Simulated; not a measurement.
Q: Name crystals whose computed values (LDA in a plane-wave PAW code) fall in these windows: G_Hill (GPa) 47 to 56; B₀ by P(V) fit (GPa) 77 to 100; highest Γ mode, no LO–TO term (cm⁻¹) 400 to 540.

A: 

```
crystal                             G_Hill (GPa)  B₀ by P(V) fit (GPa)  highest Γ mode, no LO–TO term (cm⁻¹)
----------------------------------  ------------  --------------------  ------------------------------------
YbSi2, P6/mmm (Yb on 1a, Si on 2d)          51.7                  85.2                                   468
AlP, zinc blende                            47.3                  89.9                                   440
KMgF3, cubic perovskite                     53.7                  86.3                                   513
```
Others may fit too.

Caveat: open 4f shells can settle in a state that is not the lowest. Standing as an ambient phase not checked: YbSi2, P6/mmm (Yb on 1a, Si on 2d). All cells were relaxed under the symmetry of their starts (and spin orders); stability against distortions was not tested throughout. Rows with no word on spin ran without spin polarisation. No Hubbard U is applied. Spin–orbit coupling is left out wherever it is not named.

Potentials: the later of the program's two PAW sets.
